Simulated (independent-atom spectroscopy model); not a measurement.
Ion backscattering of Bi₉Rh₂I₃

Material: Bi₉Rh₂I₃, density 8.379 g/cm³ (from a DFT-relaxed cell). Simulated ion backscattering from a thin film (Rutherford cross sections with L'Ecuyer screening, mean atomic weights, no energy loss or resonances); ideal resolution, and atoms about as light as the ion give no peak.

Conditions: 2 MeV ⁷Li ions, scattering angle 150°.

```
energy (keV)  assignment  relative intensity  kinematic factor  cross section (b/sr)
        1550          Rh                 6.6            0.7750                  6.64
        1627           I                13.7            0.8134                  9.21
        1764          Bi               100.0            0.8822                  22.4
```

Question: How do the shares of the listed intensity compare with the atomic fractions?

Answer: Bi: 83.1 % of the intensity, 64.3 % of the atoms; I: 11.4 % of the intensity, 21.4 % of the atoms; Rh: 5.5 % of the intensity, 14.3 % of the atoms. The Rutherford cross section grows roughly as Z².
